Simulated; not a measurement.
All-electron card of YbMn$_{2}$As$_{2}$

```
Yb Mn As
1.0
     4.22600    0.00000    0.00000
    -2.11300    3.65982    0.00000
     0.00000    0.00000    6.96400
Yb Mn As
1 2 2
Direct
  0.00000 0.00000 0.00000
  0.33333 0.66667 0.62000
  0.66667 0.33333 0.38000
  0.33333 0.66667 0.26000
  0.66667 0.33333 0.74000
```

Atom numbers follow the list: Yb1, Mn2, Mn3, As4, As5.

The cell comes from COD entry 1525186, which wasn't checked; take it as a given geometry.

Semilocal functionals without a Hubbard term describe localised f shells poorly; where the shell is localised, the real material differs.

Runs of this kind can end on a higher state of the open shell or of the magnetic order, so this needn't be the ground state of the method.

No spin–orbit coupling, which matters for the heavy atoms here.

Levels of theory: DFT, PBE, all-electron LAPW, scalar-relativistic; DFT, PBE, PAW with the program's default frozen-core files, scalar-relativistic.

For LAPW: a Γ-centred 8×8×5 k mesh, Fermi–Dirac smearing of 0.08 eV, basis error target 1 meV/atom, spin-polarised from start moments Mn2 4, Mn3 4 μB. PAW takes a cutoff of 420 eV at this cell. The runs share mesh, smearing and spin set-up. Values come from LAPW unless marked.

* Largest force: 0.127 eV/Å on As4
* Löwdin charges (with 0.36 e of the cell spilling out of the atomic basis, so their sizes and signs hang on that basis): Yb1 -0.09, Mn2 0.78, As4 -0.55 e
* Band gap: none: bands cross the Fermi level, a metal
* Moments in the spheres: Yb1 -0.05, Mn2 3.35, As4 -0.09 μB
* Density of states at the Fermi level (0.2 eV bin): 7.95 states/eV per cell
* Stress xx, yy, zz (compression positive): -6.59, -6.59, -4.84 GPa
* Volume per atom: 21.54 Å³

Pressure at this cell: what does the calculation give?

-6.01 GPa.

Moment of the cell: what does the calculation give?

6.86 μB.

Predict this quantity. Bader charges (from the PAW run).

Yb1 +1.42, Mn2 +0.59, As4 -1.30 e.

Run times: of two timed runs behind this (inputs of 5 atoms), the shorter took 2.1 min of wall time and the longer 11 min, on 2 threads (processor not recorded). The program was a development build.
